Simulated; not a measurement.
An input:

Input:
```yaml
crystal:
  lattice:
    - [3.1850288986, 0.0, 0.0]
    - [-1.5925144493, 2.758315938, 0.0]
    - [0.0, 0.0, 10.2443847932]
  atoms:
    - { symbol: Mg, position: [0.0, 0.0, 0.0] }
    - { symbol: Mg, position: [0.0, 0.0, 0.5] }
    - { symbol: Mg, position: [0.3333333333, 0.6666666667, 0.25] }
    - { symbol: Mg, position: [0.6666666667, 0.3333333333, 0.75] }
kpoints:
  mp_grid: { grid: [15, 15, 4] }
hamiltonian:
  xc: r2scan
  dispersion: d4
  pseudopotentials: { kind: paw }
scf:
  occupations: { method: gaussian, width: 0.1 }
relax:
  f_tol: 0.01
  max_steps: 60
  cell: { stress_tol: 0.008 }
output: { eigenvalues: true }
```

How many symmetry operations and irreducible k-points will the run report?

24 operations, 81 of 900 k-points.

With a cutoff of 500 eV, how many plane waves at Γ?

2287.

It took about 60 core-seconds (a rough figure) on shared server cores.

Space group P6_3/mmc (dhcp (α-La type)). The workflow started from a Materials Project entry (that database holds measured and hypothetical structures alike). Its sites differ from those of the usual phase in this space group: another stacking or structure type. Symmetry was held in the r²SCAN+D4 relaxation; its stability against distortions is not shown here. The pairwise dispersion correction was not fitted to metals.

Potentials: the later of the program's two PAW sets.

The program is a plane-wave DFT code.
